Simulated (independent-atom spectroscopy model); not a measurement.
Calculated for a thin film: kinematic factor at the mean atomic weight, Rutherford cross section in the laboratory frame with L'Ecuyer screening, area = atoms × cross section. Energy loss, isotope splitting and nuclear resonances are left out, resolution is ideal, and atoms about as light as the ion give no peak. Conditions: 1.5 MeV ⁴He ions, scattering angle 150°.

Question: Which composition gives this spectrum?

```tsv
energy (keV)	relative intensity
1118	3.0
1388	100.0
```

In this model the signal per atom, relative to the largest, is 0.0899 for the peak at 1118, 1.00 for the peak at 1388.

A. VIr
B. VIr₃
C. V₃Ir
D. V₂Ir

Answer: B. Assignments: 1118 V, 1388 Ir. Intensity over signal per atom gives V 3.0/0.0899 ≈ 33, Ir 100.0/1.00 ≈ 100, in the ratio 1 : 3.
